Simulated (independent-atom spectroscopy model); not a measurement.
Calculated: specular X-ray reflectivity by Parratt recursion with Névot-Croce roughness and Henke factors; no beam divergence or background; θ is the grazing angle of incidence, not 2θ. Photon energy 17479.3 eV (λ = 0.7093 Å).

Q: A film of WO₃ lies on Si (density 2.33 g/cm³, roughness 0.41 nm). What thickness, density and surface roughness give this curve?

```
θ (°)  log₁₀ R
 0.07    -0.03
 0.09    -0.04
 0.11    -0.06
 0.13    -0.08
 0.15    -0.14
 0.17    -0.55
 0.19    -0.86
 0.21    -1.46
 0.23    -1.55
 0.25    -1.54
 0.27    -2.58
 0.29    -1.99
 0.31    -2.05
 0.33    -3.12
 0.35    -2.49
 0.37    -2.40
 0.39    -3.24
 0.41    -3.11
 0.43    -2.73
 0.45    -3.20
 0.47    -4.08
 0.49    -3.13
 0.51    -3.25
 0.53    -4.63
 0.55    -3.69
 0.57    -3.44
 0.59    -4.02
 0.61    -4.68
 0.63    -3.78
 0.65    -3.93
 0.67    -5.48
 0.69    -4.33
 0.71    -4.07
 0.73    -4.60
 0.75    -5.33
 0.77    -4.40
 0.79    -4.50
 0.81    -5.54
 0.83    -4.96
 0.85    -4.65
```

A: The curve was made with thickness 28 nm, density 7.05 g/cm³ and roughness 0.7 nm. In a fit the fringe spacing fixes the thickness, the fringe contrast, and the critical angle where the film's is the higher one, the density, and the decay at high angle the roughness. Three successive clear minima on this grid, from 0.67° to 0.81°, give λ/(2Δsin θ) ≈ 29 nm without a refraction correction.
